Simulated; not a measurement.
## Calculated with an electronic-structure code: Na$_{2}$HgP, settings compared

Launch command:

```bash
dft run input.yaml --threads 1 --pin off --max-ram 2560MiB --backend cpu --events-out ev --progress --plain --runs-dir out
```

Input:

```yaml
crystal:
  lattice:
    - [4.577172, 3.684966, 0.0]
    - [4.577172, -3.684966, 0.0]
    - [0.0, 0.0, -5.596081]
  atoms:
    - { symbol: Hg, position: [0.5, 0.5, 0.0] }
    - { symbol: Hg, position: [0.5, 0.5, 0.5] }
    - { symbol: P, position: [0.2405, 0.7595, 0.75] }
    - { symbol: P, position: [0.7595, 0.2405, 0.25] }
    - { symbol: Na, position: [0.6861, 0.9685, 0.75] }
    - { symbol: Na, position: [0.3139, 0.0315, 0.25] }
    - { symbol: Na, position: [0.9685, 0.6861, 0.25] }
    - { symbol: Na, position: [0.0315, 0.3139, 0.75] }
  symmetry: { tolerance: 0.0003 }
kpoints:
  mp_grid: { grid: [3, 3, 3], shift: [0, 0, 0] }
magnetization:
  spin_polarized: false
scf:
  occupations: { method: fermi_dirac, width: 0.0325 }
hamiltonian:
  pseudopotentials: { kind: paw }
  xc: pbe
basis:
  ecutwfc: 420
output:
  forces: true
  stress: true
  eigenvalues: true
relax:
  max_steps: 40
  cell: {}
```

Origin of the cell: a known structure type with other elements, at an estimated volume, so it need not be a known compound.

Output of this run (shortened):

```
Pseudopotentials: kind: paw
Pseudopotential: Hg, paw, valence charge 20, recommended cutoff 420 eV (normal), Hg.paw
Pseudopotential: P, paw, valence charge 5, recommended cutoff 420 eV (normal), P.paw
Pseudopotential: Na, paw, valence charge 9, recommended cutoff 420 eV (normal), Na.paw
Functional definition: PBE
  exchange = pbe_x(kappa = kappa, mu = beta*pi^2/3)
  correlation = pbe_c(beta = beta)
Crystal: 8 atoms, lattice volume = 188.775 Å³
Basis set: ecut = 420 eV, 3705 PW (Γ), exchange–correlation on 80×80×80 points (8 copies of the dense FFT grid, shifted against one another)
Bands: 52, of which v1, the nominal top of the filled ones, is band 43 counted from 1 (42 counted from 0)
Symmetry: 8 space group operations
Space group: Cmcm (ITA 63), of the structure as read, at distance tolerance 1.7e-3 Å
[… 7 lines left out …]
Initial density: superposition of atomic densities (neutral atoms: chi_scale 0, normalization atom), corrected by the library's trained network
Functional: x = pbe(κ = 0.804, μ = 0.219515), c = pbe(β = 0.066725)
SCF iter   1: F=—  HF=-35084.732439 eV  Δρ=4.59e-3  dr2=1.28e-1  defer=3
SCF iter   2: F=—  HF=-35084.705788 eV  Δρ=1.87e-3  dr2=1.73e-2  defer=20
SCF iter   3: F=—  HF=-35084.702605 eV  Δρ=7.77e-4  dr2=2.14e-3  defer=20
SCF iter   4: F=—  HF=-35084.702529 eV  Δρ=2.46e-4  dr2=2.13e-4  defer=20
SCF iter   5: F=—  HF=-35084.702552 eV  Δρ=5.97e-5  dr2=9.31e-6  defer=20
SCF iter   6: F=—  HF=-35084.702530 eV  Δρ=2.12e-5  dr2=1.28e-6  defer=20
SCF iter   7: F=—  HF=-35084.702530 eV  Δρ=8.68e-6  dr2=1.71e-7  defer=20
SCF iter   8: F=-35084.702530 eV  HF=-35084.702530 eV  Δρ=3.22e-6  dr2=2.80e-8
relax step   1: F+E_penalty+E_count = -35084.702530 eV  Δ(F+E_penalty+E_count) = +0.000e0 eV  max|allowed force component| = 2.749e0 eV/Å  Δτ_max = 0.0000 Å  P = +4.947 GPa  Ω = 188.775 Å³  ( […]
relax step   2: F+E_penalty+E_count = -35085.403063 eV  Δ(F+E_penalty+E_count) = -7.005e-1 eV  max|allowed force component| = 7.774e-1 eV/Å  Δτ_max = 0.1517 Å  P = +0.853 GPa  Ω = 194.352 Å³ […]
relax step   3: F+E_penalty+E_count = -35085.502011 eV  Δ(F+E_penalty+E_count) = -9.895e-2 eV  max|allowed force component| = 3.104e-1 eV/Å  Δτ_max = 0.0587 Å  P = +0.152 GPa  Ω = 193.420 Å³ […]
relax step   4: F+E_penalty+E_count = -35085.529982 eV  Δ(F+E_penalty+E_count) = -2.797e-2 eV  max|allowed force component| = 3.003e-2 eV/Å  Δτ_max = 0.0571 Å  P = -0.285 GPa  Ω = 191.708 Å³ […]
relax step   5: F+E_penalty+E_count = -35085.531030 eV  Δ(F+E_penalty+E_count) = -1.048e-3 eV  max|allowed force component| = 2.050e-2 eV/Å  Δτ_max = 0.0166 Å  P = +0.241 GPa  Ω = 188.334 Å³ […]
relax step   6: F+E_penalty+E_count = -35085.533466 eV  Δ(F+E_penalty+E_count) = -2.436e-3 eV  max|allowed force component| = 9.623e-3 eV/Å  Δτ_max = 0.0152 Å  P = -0.015 GPa  Ω = 190.215 Å³ […]
relax step   7: F+E_penalty+E_count = -35085.533647 eV  Δ(F+E_penalty+E_count) = -1.815e-4 eV  max|allowed force component| = 2.797e-3 eV/Å  Δτ_max = 0.0044 Å  P = -0.005 GPa  Ω = 190.208 Å³ […]
relax step   8: F+E_penalty+E_count = -35085.533869 eV  Δ(F+E_penalty+E_count) = -2.216e-4 eV  max|allowed force component| = 2.774e-3 eV/Å  Δτ_max = 0.0000 Å  P = -0.007 GPa  Ω = 190.208 Å³  stress off target by 4.19e-2 GPa […]
SCF 8 converged in 6 iterations: F = -35085.533869 eV  dr2 = 6.09e-11
basis re-selected at this cell: Δ(F+E_penalty+E_count) = -2.216e-4 eV, ΔP = -0.001 GPa vs the last step (what re-selecting the basis moved, of the pressure what is left beyond the Pulay corre […]
SCF converged after 6 iterations
Free energy (F): -35085.533869 eV
Harris-Foulkes:  -35085.533869 eV  (|F-HF|=7.28e-12)
Internal energy: -35085.526825 eV  (E = F + TS)
E sigma→0 (E₀):  -35085.530347 eV
Entropy (-TS):   -0.007044 eV (-0.881 meV/atom)
Fermi energy:    7.246907 eV
--- Per-component energies (eV) ---
  E_band       = -1871.205115
  E_kinetic    = 1826.656524
  E_local      = -12705.900307  (includes V_loc(G=0)·N_el)
  E_nonlocal   = 669.698992
  E_hartree    = 5119.288576
  E_xc         = -719.526798
  E_vxc        = -846.305299  (∫ρ·V_xc dr)
  E_paw        = -22077.825188  (= ΣΔE_a)
  E_vpaw       = -1053.934135  (= ΣTr[D̂ρ^β])
  E_aug_tail   = 0.001739  (compensation charges beyond the density's cutoff)
  E_ewald      = -7197.920362
  E_smearing   = -0.007044  (= −TS)
  Σ components = -35085.533869   (vs F -35085.533869, Δ=0.00e0)
--- Forces (eV/Å), atoms counted from 1 ---
  atom   1  Hg     0.000000     0.000000    -0.000000
  atom   2  Hg     0.000000     0.000000     0.000000
  atom   3  P     -0.000000    -0.001962    -0.000000
  atom   4  P      0.000000     0.001962     0.000000
  atom   5  Na    -0.002774    -0.000552     0.000000
  atom   6  Na     0.002774     0.000552    -0.000000
  atom   7  Na    -0.002774     0.000552    -0.000000
  atom   8  Na     0.002774    -0.000552     0.000000
  max |Σ_I F_I| component: 1.73e-18 eV/Å
--- Stress (GPa, compression-positive) ---
        0.028687       0.000000       0.000000
        0.000000      -0.006746       0.000000
        0.000000       0.000000      -0.041855
  P = ⅓ Tr σ = -0.0066 GPa (-0.066 kbar)
--- Relaxed structure (7 steps of the walk, 7 accepted, 1 SCFs on fresh bases) ---
  F+E_penalty+E_count = -35085.533869 eV   max|allowed force component| = 2.774e-3 eV/Å   (the final SCF, on the basis selected at the relaxed cell)
  cell:  # Å, volume = 190.2084 Å³
    - [4.383446, 3.747996, 1.054e-17]
    - [4.383446, -3.747996, -1.054e-17]
    - [0.0, -1.600e-17, -5.788752]
  atoms:
    - { symbol: Hg, position: [0.5, 0.5, 0.0] }
    - { symbol: Hg, position: [0.5, 0.5, 0.500000] }
    - { symbol: P, position: [0.204525, 0.795475, 0.750000] }
    - { symbol: P, position: [0.795475, 0.204525, 0.250000] }
    - { symbol: Na, position: [0.675199, 0.969576, 0.750000] }
    - { symbol: Na, position: [0.324801, 0.030424, 0.250000] }
    - { symbol: Na, position: [0.969576, 0.675199, 0.250000] }
    - { symbol: Na, position: [0.030424, 0.324801, 0.750000] }
```

The same input was run again with these changes:

1. `basis.xc_grid` default → 3; `scf.occupations.width` 0.0325 → default; `scf.occupations.method` fermi_dirac → tetrahedron; `kpoints.mp_grid.grid` [3, 3, 3] → [4, 4, 4]
2. `accuracy` default → medium
3. `scf.occupations.method` fermi_dirac → methfessel_paxton; `scf.occupations.width` 0.0325 → 0.1
4. `relax.max_steps` 40 → 2; `scf.max_iter` default → 75

```csv
run,end,SCF iterations,volume (Å³/atom),max force component (eV/Å),gap on mesh (eV),moment (μB),ΔE(σ→0) (meV/atom)
base,converged,52,23.78,0.003,none,–,0
1,converged,85,23.65,0.003,none,–,25.65
2,converged,52,23.78,0.003,none,–,0.00
3,converged,46,23.77,0.002,none,–,0.05
4,relaxation steps ran out,18,–,–,–,–,–
```

Energies are compared only where functional, datasets, charge and starting cell are the same.

Caveats of the base run: no spin-orbit coupling, though heavy elements are present; the k mesh is coarse if the cell is a metal; the relaxation held the start's symmetry, so the end may be a saddle point.

Run 1: forces and stress under tetrahedra may miss the slope of the energy.

Time of the base run: 21 s of wall time on 1 CPU thread(s) of a shared host, from the program's own first density.
